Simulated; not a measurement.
Screening note. The energy that a pulse needs to warm a small volume, and the thermal time constant, scale with heat capacity per volume.

The reference row is MgO. A cube of 10 nm edge is warmed by 100 K from 300 K, with the heat capacity held at its 300 K value. All rows have a gap.

Where the numbers come from: C_V, highest phonon, zero-point energy, vibrational entropy: PBE, harmonic phonons over the whole zone; volume per atom: PBE, relaxed cell. The D3 dispersion term is added in values of the rows WSe2.

Runs started from generated or typed cells of the structure named: CaF2; GaN. MgO started from a generated cinnabar-type cell and relaxed to rock salt. 6H-SiC is the known polytype moissanite. Over 15 meV/atom above the lowest phase of their formula at hand: ZrO2 (27 meV/atom, r²SCAN). Known as high-temperature phases, here as static cells: ZrO2. Spin–orbit coupling is left out unless named.

Definitions used: share of the Dulong–Petit value = C_V/24.94; C per volume = C_V/(0.6022 V); energy = C per volume × edge³ × ΔT, with 1 nm³ = 10⁻²¹ cm³.

| crystal | C_V at 300 K (J/(K·mol of atoms)) | V (Å³/atom) | highest phonon (cm⁻¹) | zero-point energy (meV/atom) | vibrational entropy at 300 K (J/(K·mol of atoms)) | share of 3R (%) | C per volume (J/(K·cm³)) | energy (fJ) |
|---|---|---|---|---|---|---|---|---|
| CaF2 (fluorite) | 22.2 | 13.95 | 448 | 44 | 24.8 | ? | ? | ? |
| La2O3 (P-3m1) | 21.8 | 16.64 | 537 | 45 | 27.8 | ? | ? | ? |
| TiO2 (anatase) | 19.0 | 11.67 | 815 | 68 | 18.3 | 76 | 2.704 | 0.27 |
| GaN (zinc blende) | 18.1 | 11.76 | 691 | 74 | 17.0 | 73 | 2.556 | 0.26 |
| ZrO2 (P4₂/nmc) | 19.3 | 11.54 | 721 | 65 | 20.0 | 77 | 2.777 | 0.28 |
| 4H-ZnS | 22.7 | 20.17 | 327 | 38 | 30.4 | 91 | 1.869 | 0.19 |
| MgO (rock salt), reference | 19.0 | 9.62 | 678 | 70 | 14.7 | 76 | 3.280 | 0.33 |
| 6H-SiC | 13.8 | 10.50 | 943 | 108 | 8.7 | ? | ? | ? |
| WSe2 (P6₃/mmc) | 23.1 | 19.84 | 306 | 35 | 30.8 | 93 | 1.933 | 0.19 |

Task: Some entries are withheld; supply them.

Result: 
- La2O3: share of 3R: 100 × 21.8/24.94 = 87 %; heat capacity per volume: 21.8/(0.6022 × 16.64) = 2.176 J/(K·cm³); energy: 2.176 × 10³ × 100 × 10⁻⁶ = 0.22 fJ.
- CaF2: share of 3R: 100 × 22.2/24.94 = 89 %; heat capacity per volume: 22.2/(0.6022 × 13.95) = 2.643 J/(K·cm³); energy: 2.643 × 10³ × 100 × 10⁻⁶ = 0.26 fJ.
- 6H-SiC: share of 3R: 100 × 13.8/24.94 = 55 %; heat capacity per volume: 13.8/(0.6022 × 10.50) = 2.182 J/(K·cm³); energy: 2.182 × 10³ × 100 × 10⁻⁶ = 0.22 fJ.

In order of heat capacity per volume, lowest first: 4H-ZnS (1.869 ± 0.10) ≈ WSe2 (1.933 ± 0.10), La2O3 (2.176 ± 0.12) ≈ 6H-SiC (2.182 ± 0.12), GaN (2.556 ± 0.14) ≈ CaF2 (2.643 ± 0.14) ≈ TiO2 (2.704 ± 0.15) ≈ ZrO2 (2.777 ± 0.15), MgO (3.280 ± 0.18). The ± follows from allowances picked for this note (C_V 2 %, volume per atom 4 %, 3 % for the model), carried to first order and added in quadrature; ≈ joins neighbours closer than their two ± added in quadrature. 8 of 8 candidates lie clearly below the reference, so they need less energy for the same warming.

Constant-volume harmonic values; C_P is higher, by little in stiff crystals and by several percent in soft ones. Where several phases of a formula are at hand, those over 0.1 eV/atom above the lowest were not drawn (by r²SCAN where it compared them, else by the largest value; a layered or molecular lowest phase counts only with a dispersion term); other phases could lie lower still. The rows are a sample and no shortlist: familiar crystals first, some related and some not, whatever their agreement with measurement; tables with many equal figures were not kept. Limits of the draw: crystals with a gap; no unfamiliar magnets, and cubic perovskites only if shown or known to be stable. As a rule kept out of such tables: 4f compounds, open-shell compounds run without a Hubbard term, cells found unstable in the tests at hand, cells close to a higher symmetry, and runs set to a pressure or over 12 % in volume from the crystal's fullest run.
